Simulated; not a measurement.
## Notes on LaRh₃

```
CELL_PARAMETERS angstrom
2.67946 4.64096 0.00000
-2.67946 4.64096 0.00000
-2.67946 1.54699 8.87452
ATOMIC_POSITIONS crystal
Rh 0.58310 0.83380 0.24870
Rh 0.58310 0.33440 0.24870
Rh 0.08250 0.33440 0.24870
Rh 0.41690 0.16620 0.75130
Rh 0.91750 0.66560 0.75130
Rh 0.41690 0.66560 0.75130
La 0.14140 0.71720 0.42420
La 0.85860 0.28280 0.57580
Rh 0.50000 0.00000 0.50000
Rh 0.33360 0.33280 0.00080
Rh 0.66640 0.66720 0.99920
La 0.00000 0.00000 0.00000
```

The numbers come from plane-wave PAW DFT: PBE, no spin polarisation, 420 eV, 7×7×7 Γ-centred k points, fermi-dirac occupations (width 0.1 eV). Nothing was relaxed.

Task: What do density and ELF say about some of the short contacts?

Result: Rh–Rh at 2.68 Å: least valence density 0.38 e/Å³ and ELF 0.27 there. Rh–La at 3.09 Å: least valence density 0.20 e/Å³ and ELF 0.16 there. La–La at 3.37 Å: least valence density 0.10 e/Å³ and ELF 0.04 there. These are pseudo-fields; inside the PAW spheres they differ from the all-electron ones.

Task: Where is the largest force?

Result: The largest is on La8 (and as large on other atoms): 0.42 eV/Å, components (0.00, 0.00, 0.42). It makes 60° with the line to a nearest neighbour, Rh4 at 3.10 Å.

Task: Metal or insulator?

Result: It is a metal, with about 13 states/eV a cell as the mean within 0.25 eV of the Fermi level, mostly Rh d (83 %).

Task: What is the formation energy?

Result: -0.50 eV an atom against the elements' usual phases (free molecules for gases, crystals otherwise, with no correction for O₂ or N₂), so it is bound against them; other compounds may still compete. Relaxing would lower it.

Task: Is the cell too large or too small?

Result: The pressure is -0.2 GPa (compression positive), so with the atoms held at these fractions the cell is close to zero pressure.

Origin: a database entry at a rescaled volume. Caveats: many states at the Fermi level without spin polarisation, so a magnetic state may lie lower; f levels without a U or exact exchange are poorly placed.

The run behind this (12 atoms in its input) needed 58 s of wall time on one thread (processor not recorded). The program was a development build.
